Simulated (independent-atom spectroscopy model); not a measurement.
**X-ray reflectivity of ZrN / Sn / W / Ru / InP**

Calculated: specular X-ray reflectivity by Parratt recursion with Névot-Croce roughness and Henke factors; no beam divergence or background; θ is the grazing angle of incidence, not 2θ. Photon energy 8047.8 eV; layers from the top.

```csv
layer,density (g/cm³),thickness (nm),roughness of its top (nm)
ZrN,6.53,27.3,0.85
Sn,6.64,22.7,0.95
W,17.26,55.7,0.95
Ru,12.29,27.2,0.8
InP,4.81,substrate,0.34
```

| θ (°) | log₁₀ R |
| --- | --- |
| 0.06 | -0.01 |
| 0.07 | -0.01 |
| 0.08 | -0.01 |
| 0.09 | -0.01 |
| 0.1 | -0.01 |
| 0.11 | -0.01 |
| 0.12 | -0.02 |
| 0.13 | -0.02 |
| 0.14 | -0.02 |
| 0.15 | -0.02 |
| 0.16 | -0.02 |
| 0.17 | -0.02 |
| 0.18 | -0.03 |
| 0.19 | -0.03 |
| 0.2 | -0.03 |
| 0.21 | -0.03 |
| 0.22 | -0.04 |
| 0.23 | -0.04 |
| 0.24 | -0.04 |
| 0.25 | -0.05 |
| 0.26 | -0.05 |
| 0.27 | -0.05 |
| 0.28 | -0.06 |
| 0.29 | -0.07 |
| 0.3 | -0.07 |
| 0.31 | -0.08 |
| 0.32 | -0.10 |
| 0.33 | -0.12 |
| 0.34 | -0.17 |
| 0.35 | -0.27 |
| 0.36 | -0.43 |
| 0.37 | -0.60 |
| 0.38 | -1.02 |
| 0.39 | -0.88 |
| 0.4 | -0.64 |
| 0.41 | -0.77 |
| 0.42 | -1.51 |
| 0.43 | -1.57 |
| 0.44 | -0.86 |
| 0.45 | -0.74 |
| 0.46 | -0.92 |
| 0.47 | -1.54 |
| 0.48 | -1.51 |
| 0.49 | -0.92 |
| 0.5 | -0.77 |
| 0.51 | -0.86 |
| 0.52 | -1.22 |
| 0.53 | -1.96 |
| 0.54 | -1.68 |
| 0.55 | -1.30 |

The reflectivity stays below one half from 0.36° on. Away from its ends the grid shows 4 minima deeper than 0.02 in log₁₀ R, and log₁₀ R is -1.3 at 0.55°. Above the critical angle this step would barely resolve the fastest fringes.
